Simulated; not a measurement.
Mn3IrN:
```yaml
crystal:
  lattice:
    - [3.93041, 0.00000, 0.00000]
    - [0.00000, 3.93041, 0.00000]
    - [0.00000, 0.00000, 3.93041]
  atoms:
    - { symbol: Ir, position: [0.00000, 0.00000, 0.00000] }
    - { symbol: Mn, position: [0.00000, 0.50000, 0.50000] }
    - { symbol: Mn, position: [0.50000, 0.00000, 0.50000] }
    - { symbol: Mn, position: [0.50000, 0.50000, 0.00000] }
    - { symbol: N, position: [0.50000, 0.50000, 0.50000] }
```
The run is spin-polarised; directions of the spins, atom by atom: 0 ↑ ↑ ↑ 0.

Relaxed with r²SCAN. Special points in fractions of this cell's reciprocal vectors: Γ (0.000, 0.000, 0.000); X (0.000, 0.500, 0.000); M (0.500, 0.500, 0.000); R (0.500, 0.500, 0.500).

**Question.** List the band energies nearest the Fermi level at these points for r²SCAN (plane waves, PAW).

**Answer.** In eV from the Fermi level; about four levels below and three above (degenerate sets whole), none deeper than 8.9 eV; points with the same levels are listed once.

| k | below | above |
|---|---|---|
| Γ ↑ | -1.54 -1.54 -1.54 -1.50 -0.37 -0.37 | 0.54 0.54 0.54 |
| X ↑ | -1.14 -1.13 -1.13 -0.90 | 0.50 2.08 3.15 |
| M ↑ | -0.61 -0.61 -0.34 -0.18 | 1.29 4.83 4.83 |
| R ↑ | -0.99 -0.99 -0.99 -0.37 -0.37 -0.37 | 0.07 0.07 2.36 2.36 2.36 |
| Γ ↓ | -4.08 -4.08 -3.14 -3.14 -3.14 | 0.59 0.59 0.59 |
| X ↓ | -0.83 -0.53 -0.53 -0.22 | 1.59 1.66 1.99 1.99 |
| M ↓ | -1.74 -1.74 -0.82 -0.42 | 1.26 1.26 1.96 1.96 |
| R ↓ | -1.33 -1.33 -0.40 -0.40 -0.40 | 1.51 1.51 1.51 |

Space group Pm-3m (anti-perovskite). The workflow started from an entry of the Crystallography Open Database (COD). Its standing as an ambient phase is unchecked. The cell was relaxed with r²SCAN under the symmetry of its start; its stability against distortions is not shown here. The final state is ferromagnetic, not a proven ground state. The program gave a warning on the electronic state, which may not be the lowest. No Hubbard U is applied. Scalar-relativistic: spin–orbit coupling is off unless named, which matters more the heavier the elements.

Potentials: the later of the program's two PAW sets.
